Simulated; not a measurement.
**Settings compared: As2Os2Cl**

Input:

```yaml
crystal:
  lattice:
    - [0.0, 4.277297, 0.0]
    - [4.277297, 0.0, 0.0]
    - [2.138648, 2.138648, -4.997317]
  atoms:
    - { symbol: Cl, position: [0.0, 0.0, 0.0] }
    - { symbol: Os, position: [0.75, 0.25, 0.5] }
    - { symbol: Os, position: [0.25, 0.75, 0.5] }
    - { symbol: As, position: [0.375, 0.375, 0.25] }
    - { symbol: As, position: [0.625, 0.625, 0.75] }
  symmetry: { tolerance: 0.0003 }
kpoints:
  mp_grid: { grid: [5, 5, 5], shift: [0, 0, 0] }
magnetization:
  spin_polarized: false
scf:
  occupations: { method: gaussian, width: 0.0144 }
hamiltonian:
  pseudopotentials: { kind: paw }
  xc: r2scan
basis:
  ecutwfc: 500
output:
  forces: true
  stress: true
  eigenvalues: true
relax:
  max_steps: 40
  cell: {}
```

The command:

```bash
dft run input.yaml --threads 1 --pin off --max-ram 2560MiB --backend cpu --events-out ev --progress --plain --runs-dir out
```

Origin of the cell: a known structure type with other elements, at an estimated volume, so it need not be a known compound.

Output of this run (shortened):

```
Pseudopotentials: kind: paw
Pseudopotential: Cl, paw, valence charge 7, recommended cutoff 500 eV (meta_gga), Cl.paw
Pseudopotential: Os, paw, valence charge 16, recommended cutoff 500 eV (meta_gga), Os.paw
Pseudopotential: As, paw, valence charge 15, recommended cutoff 500 eV (meta_gga), As.paw
Functional definition: r2SCAN
  exchange = r2scan_x(k0 = k0, k1 = k1, a1 = a1)
  correlation = r2scan_c
Crystal: 5 atoms, lattice volume = 91.427 Å³
Basis set: ecut = 500 eV, 2307 PW (Γ), exchange–correlation on 128×128×180 points (64 copies of the dense FFT grid, shifted against one another)
Bands: 42, of which v1, the nominal top of the filled ones, is band 35 counted from 1 (34 counted from 0)
Symmetry: 16 space group operations
[… 11 lines left out …]
Initial density: superposition of atomic densities (neutral atoms: chi_scale 0, normalization atom), corrected by the library's trained network
Functional: x = r2scan, c = r2scan; τ floored in thin density (d = 2e-4 eV/Å³)
SCF iter   1: F=—  HF=-33606.196568 eV  Δρ=1.08e-2  dr2=1.04e-1  dr2_τ=7.04e-2
SCF iter   2: F=—  HF=-33606.243409 eV  Δρ=5.51e-3  dr2=1.94e-2  dr2_τ=3.20e-3  defer=40
SCF iter   3: F=—  HF=-33606.244462 eV  Δρ=2.40e-3  dr2=4.58e-3  dr2_τ=1.32e-3  defer=40
SCF iter   4: F=—  HF=-33606.244705 eV  Δρ=8.95e-4  dr2=8.30e-4  dr2_τ=8.27e-5  defer=40
SCF iter   5: F=—  HF=-33606.244803 eV  Δρ=2.82e-4  dr2=5.88e-5  dr2_τ=5.70e-6  defer=40
SCF iter   6: F=—  HF=-33606.244825 eV  Δρ=6.54e-5  dr2=3.85e-6  dr2_τ=3.71e-7  defer=40
SCF iter   7: F=—  HF=-33606.244827 eV  Δρ=2.04e-5  dr2=2.78e-7  dr2_τ=2.69e-8  defer=40
SCF iter   8: F=-33606.244827 eV  HF=-33606.244827 eV  Δρ=6.61e-6  dr2=5.03e-8  dr2_τ=4.49e-9
relax step   1: F+E_penalty+E_count = -33606.244827 eV  Δ(F+E_penalty+E_count) = +0.000e0 eV  max|allowed force component| = 1.585e0 eV/Å  Δτ_max = 0.0000 Å  P = -5.553 GPa  Ω = 91.427 Å³  (8 […]
relax step   2: F+E_penalty+E_count = -33606.389900 eV  Δ(F+E_penalty+E_count) = -1.451e-1 eV  max|allowed force component| = 3.490e-1 eV/Å  Δτ_max = 0.0353 Å  P = +6.178 GPa  Ω = 86.895 Å³ […]
relax step   3: F+E_penalty+E_count = -33606.449679 eV  Δ(F+E_penalty+E_count) = -5.978e-2 eV  max|allowed force component| = 3.211e-2 eV/Å  Δτ_max = 0.0186 Å  P = -0.612 GPa  Ω = 90.925 Å³ […]
relax step   4: F+E_penalty+E_count = -33606.451051 eV  Δ(F+E_penalty+E_count) = -1.372e-3 eV  max|allowed force component| = 1.432e-2 eV/Å  Δτ_max = 0.0022 Å  P = +0.002 GPa  Ω = 90.581 Å³ […]
relax step   5: F+E_penalty+E_count = -33606.451565 eV  Δ(F+E_penalty+E_count) = -5.146e-4 eV  max|allowed force component| = 1.276e-2 eV/Å  Δτ_max = 0.0029 Å  P = +0.207 GPa  Ω = 90.491 Å³ […]
[… 6 lines left out …]
relax step  12: F+E_penalty+E_count = -33606.443105 eV  Δ(F+E_penalty+E_count) = +9.907e-3 eV  max|allowed force component| = 3.291e-1 eV/Å  Δτ_max = 0.0206 Å  P = -0.073 GPa  Ω = 90.281 Å³ […]
relax step  13: F+E_penalty+E_count = -33606.453191 eV  Δ(F+E_penalty+E_count) = -1.782e-4 eV  max|allowed force component| = 9.604e-4 eV/Å  Δτ_max = 0.0020 Å  P = -0.035 GPa  Ω = 90.565 Å³ […]
relax step  14: F+E_penalty+E_count = -33606.453186 eV  Δ(F+E_penalty+E_count) = +5.167e-6 eV  max|allowed force component| = 7.224e-4 eV/Å  Δτ_max = 0.0000 Å  P = -0.039 GPa  Ω = 90.565 Å³  stress off target by 5.51e-2 GPa […]
relax step  15: F+E_penalty+E_count = -33606.453198 eV  Δ(F+E_penalty+E_count) = -1.202e-5 eV  max|allowed force component| = 2.459e-3 eV/Å  Δτ_max = 0.0003 Å  P = -0.010 GPa  Ω = 90.546 Å³ […]
relax step  16: F+E_penalty+E_count = -33606.453195 eV  Δ(F+E_penalty+E_count) = +3.165e-6 eV  max|allowed force component| = 2.459e-3 eV/Å  Δτ_max = 0.0000 Å  P = -0.010 GPa  Ω = 90.546 Å³  stress off target by 1.18e-2 GPa […]
SCF 16 converged in 4 iterations: F = -33606.453195 eV  dr2 = 2.74e-11
basis re-selected at this cell: Δ(F+E_penalty+E_count) = +3.165e-6 eV, ΔP = +0.000 GPa vs the last step (what re-selecting the basis moved, of the pressure what is left beyond the Pulay corre […]
SCF converged after 4 iterations
Free energy (F): -33606.453195 eV
Harris-Foulkes:  -33606.453195 eV  (|F-HF|=7.28e-12)
Internal energy: -33606.452516 eV  (E = F + TS)
E sigma→0 (E₀):  -33606.452855 eV
Entropy (-TS):   -0.000679 eV (-0.136 meV/atom)
Fermi energy:    13.385152 eV
--- Per-component energies (eV) ---
  E_band       = -867.470171
  E_kinetic    = 1501.336896
  E_local      = -6726.120693  (includes V_loc(G=0)·N_el)
  E_nonlocal   = -1311.206056
  E_hartree    = 3270.449067
  E_xc         = -757.513024
  E_vxc        = -930.279344  (∫ρ·V_xc dr)
  E_paw        = -22443.712131  (= ΣΔE_a)
  E_vpaw       = 5.448008  (= ΣTr[D̂ρ^β])
  E_aug_tail   = -0.000278  (compensation charges beyond the density's cutoff)
  E_vtau       = 52.452915  (kinetic-family band-sum trace: ∫τ·v_τ [+ j·A + Jᵃ·Aᵃ] dr)
  E_ewald      = -7135.865049
  E_core_change = -3.821248  (= ΣΔE_core)
  E_smearing   = -0.000679  (= −TS)
  Σ components = -33606.453195   (vs F -33606.453195, Δ=0.00e0)
--- Forces (eV/Å), atoms counted from 1 ---
  atom   1  Cl    -0.000000     0.000000     0.000000
  atom   2  Os     0.000000    -0.000000    -0.000000
  atom   3  Os    -0.000000     0.000000     0.000000
  atom   4  As    -0.000000    -0.000000    -0.002459
  atom   5  As     0.000000     0.000000     0.002459
  max |Σ_I F_I| component: 1.30e-18 eV/Å
--- Stress (GPa, compression-positive) ---
       -0.011823      -0.000000       0.000000
       -0.000000      -0.011823       0.000000
        0.000000       0.000000      -0.005672
  P = ⅓ Tr σ = -0.0098 GPa (-0.098 kbar)
--- Relaxed structure (14 steps of the walk, 12 accepted, 2 SCFs on fresh bases) ---
  F+E_penalty+E_count = -33606.453195 eV   max|allowed force component| = 2.459e-3 eV/Å   (the final SCF, on the basis selected at the relaxed cell)
  cell:  # Å, volume = 90.5465 Å³
    - [-5.189e-15, 4.143826, -2.073e-7]
    - [4.143826, -5.189e-15, -2.073e-7]
    - [2.071913, 2.071913, -5.273129]
  atoms:
    - { symbol: Cl, position: [0.0, 0.0, 0.0] }
    - { symbol: Os, position: [0.75, 0.25, 0.500000] }
    - { symbol: Os, position: [0.25, 0.75, 0.500000] }
    - { symbol: As, position: [0.371567, 0.371567, 0.256865] }
    - { symbol: As, position: [0.628433, 0.628433, 0.743135] }
```

The same input was run again with these changes:

1. `basis.ecutwfc` 500 → "600 eV"
2. `accuracy` default → high; `scf.convergence.dr2_threshold` default → 1.0e-11; `scf.initial_density.chi_scale` default → 0.3
3. `scf.algorithm` default → density_mixing; typed moments: none
4. `basis.ecutrho_ratio` default → 0; `scf.max_iter` default → 50

```
 run            end  SCF iterations  volume (Å³/atom)  max force component (eV/Å)  moment (μB)  ΔE(σ→0) (meV/atom)
base      converged             108             18.11                       0.002            –                   0
   1      converged              96             18.11                       0.000            –               -1.03
   2      converged             159             18.11                       0.003            –                0.00
   3      converged             108             18.11                       0.002            –                0.00
   4  input refused               0                 –                           –            –                   –
```

Energies are compared only where functional, datasets, charge and starting cell are the same.

Caveats of the base run: no moments, though an odd count or open d shells may carry them; no spin-orbit coupling, though heavy elements are present; the k mesh is coarse if the cell is a metal; the relaxation held the start's symmetry, so the end may be a saddle point.

Time of the base run: 2.1 min on 1 thread of AMD EPYC 7R13 Processor (Zen 3) (shared host), peak memory 0.67 GiB, from the program's own first density.
